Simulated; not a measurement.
Relaxed-ion elastic tensor of WS2 in space group P-6m2 (No. 187; W on 1a, S on 2h) in GPa (Voigt order), plane-wave PAW PBE+D3(BJ); density 7.13 g/cm³, 19.24 Å³ per atom.

```csv
,1,2,3,4,5,6
1,229,46.3,5.4,0.0,0.0,0.0
2,46.3,229,5.4,0.0,0.0,0.0
3,5.4,5.4,45.1,0.0,0.0,0.0
4,0.0,0.0,0.0,-8.2,0.0,0.0
5,0.0,0.0,0.0,0.0,-8.2,0.0
6,0.0,0.0,0.0,0.0,0.0,91.3
```

**Question.** Is the crystal mechanically stable?

**Answer.** No: the smallest eigenvalue of C is -8.2 GPa.

The workflow started from a Materials Project entry (that database holds measured and hypothetical structures alike); the Crystallography Open Database copy checked does not list it. It is not the phase usual at ambient conditions (space group No. 194). The cell keeps a stress of up to 0.3 GPa. The PBE+D3(BJ) relaxation kept the symmetry of its start. At this level the phase is mechanically unstable. The run is not spin-polarised. On the denser mesh and wider smearing of the elastic run this cell carries a stress of 0.3 GPa. Scalar-relativistic: spin–orbit coupling is off unless named, which matters more the heavier the elements.

Potentials: the later of the program's two PAW sets.
